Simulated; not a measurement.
Monolayer Nb₂F₂N (M2XT2 MXene (fcc sites)-type, P-3m1 in the vacuum cell, 5 atoms) is relaxed with DFT-r²SCAN+D4 with PAW potentials. What in-plane lattice and thickness result?

a = 2.884 Å; 5.79 Å between the outermost nuclei.

Electronic character: metallic. Work function: 5.13 eV. Gap with spin–orbit coupling: none. Bader charges: F -0.74, Nb +1.59, N -1.69 e.

The layer was typed in or built on a layer type; whether it exists free-standing was not checked. Symmetry was held in the r²SCAN+D4 relaxation; whether a distortion lowers the energy is not shown. The workflow began spin-polarised and lost its moments. Scalar-relativistic: spin–orbit coupling is off unless named, which matters more the heavier the elements.

Potentials: the later of the program's two PAW sets.
